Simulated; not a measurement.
CrO2:
```
CrO2
1.0
    4.40390     0.00000     0.00000
    0.00000     4.40390     0.00000
    0.00000     0.00000     2.91183
Cr O
2 4
Direct
  0.00000   0.00000   0.50000
  0.50000   0.50000   0.00000
  0.19721   0.19721   0.00000
  0.80279   0.80279   0.00000
  0.30279   0.69721   0.50000
  0.69721   0.30279   0.50000
```
The run started spin-polarised and ended ferromagnetic.

Relaxed with r²SCAN. Special points in fractions of this cell's reciprocal vectors: Γ (0.000, 0.000, 0.000); X (0.000, 0.500, 0.000); M (0.500, 0.500, 0.000); Z (0.000, 0.000, 0.500); R (0.000, 0.500, 0.500); A (0.500, 0.500, 0.500).

Task: List the band energies nearest the Fermi level at these points for r²SCAN in a plane-wave PAW code.

Result: In eV from the Fermi level; about four levels below and three above (degenerate sets whole), none deeper than 8.9 eV; … stands for higher levels left out; points with the same levels are listed once.

```csv
k,below,above
Γ ↑,-1.34 -1.04 -1.04 -0.39,1.27 1.54 4.38 4.38
X ↑,-1.03 -1.03 -0.48 -0.48,0.41 0.41 3.84 3.84
M ↑,-1.78 -1.78 -1.35 -1.35,1.04 1.04 3.21 3.21
Z ↑,-2.65 -2.65 -1.10 -1.10,0.06 0.06 0.73 0.73
R ↑,-1.59 -1.59 -1.07 -1.07,0.98 0.98 2.19 2.19
A ↑,-0.12 -0.12 -0.02 -0.02,3.56 3.56 …
Γ ↓,-1.71 -1.39 -1.39 -0.98,1.74 1.82 2.12 2.12 2.13
X ↓,-2.86 -2.86 -1.80 -1.80,2.49 2.49 2.76 2.76
M ↓,-2.57 -2.57 -2.20 -2.20,1.81 1.81 2.14 2.14
Z ↓,-3.67 -3.67 -2.62 -2.62,2.42 2.42 3.05 3.05
R ↓,-3.12 -3.12 -2.15 -2.15,1.52 1.52 3.09 3.09
A ↓,-2.44 -2.44 -1.66 -1.66,2.07 2.07 2.89 2.89
```

Space group P4_2/mnm (rutile). Symmetry was held in the r²SCAN relaxation. Spin order of the final state: ferromagnetic, chosen from 5 collinear starts compared on coarse meshes (ties went to the first, and starts can fall back to one state), not a proven ground state. Textbook magnetic order: ferromagnetic. Other orbital occupations within this spin state were not tried. No Hubbard U is applied. For itinerant 3d metals, meta-GGAs of the SCAN family and hybrids are commonly reported to give too large moments. The compound may be a true metal, but semilocal functionals without U, or a wrong spin order, can also close a gap. Point labels follow the cell of the run.

Potentials: the later of the program's two PAW sets.
